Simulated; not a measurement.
NaNbO₃ in a GdFeO₃-type perovskite cell, space group Pnma (No. 62; Na on 4c, Nb on 4a, O on 4c, O on 8d), at seven volumes (not the room-temperature phase, which is antiferroelectric Pbcm; here symmetry holds Nb at the inversion centre), DFT-PBEsol with PAW potentials, shape and atoms relaxed at each. One row is withheld.

```json
[
 {"V (Å³/atom)": "10.668", "P (GPa)": "13.85", "gap on the k-mesh (eV)": "2.47"},
 {"V (Å³/atom)": "11.020", "P (GPa)": "8.49", "gap on the k-mesh (eV)": "2.34"},
 {"V (Å³/atom)": "11.372", "P (GPa)": "?", "gap on the k-mesh (eV)": "?"},
 {"V (Å³/atom)": "11.723", "P (GPa)": "-0.01", "gap on the k-mesh (eV)": "2.05"},
 {"V (Å³/atom)": "12.075", "P (GPa)": "-3.35", "gap on the k-mesh (eV)": "1.90"},
 {"V (Å³/atom)": "12.427", "P (GPa)": "-6.17", "gap on the k-mesh (eV)": "1.75"},
 {"V (Å³/atom)": "12.778", "P (GPa)": "-8.77", "gap on the k-mesh (eV)": "1.62"}
]
```

Problem. Fit the shown pressures and predict the withheld one.

Solution. P = (3/2)B₀(x^(7/2) − x^(5/2))[1 + (3/4)(B′ − 4)(x − 1)] with x = (V₀/V)^(2/3). Least squares on the six rows gives V₀ = 11.725 Å³/atom, B₀ = 121 GPa, B′ = 4.08. At V = 11.372, x = 1.0206 and P = 3.94 GPa. The run itself gave 3.91 GPa.

Problem. Do the same for the gap.

Solution. A parabola in y = ln(V/V₀) gives E_g = 2.05 + (-4.8)y + (-3)y² eV; at y = -0.0306 that is 2.19 eV. The run gave 2.20 eV.

The PBEsol relaxation kept the symmetry of its start. No spin polarisation was allowed. Scalar-relativistic: spin–orbit coupling is off unless named, which matters more the heavier the elements.

Potentials: the later of the program's two PAW sets.
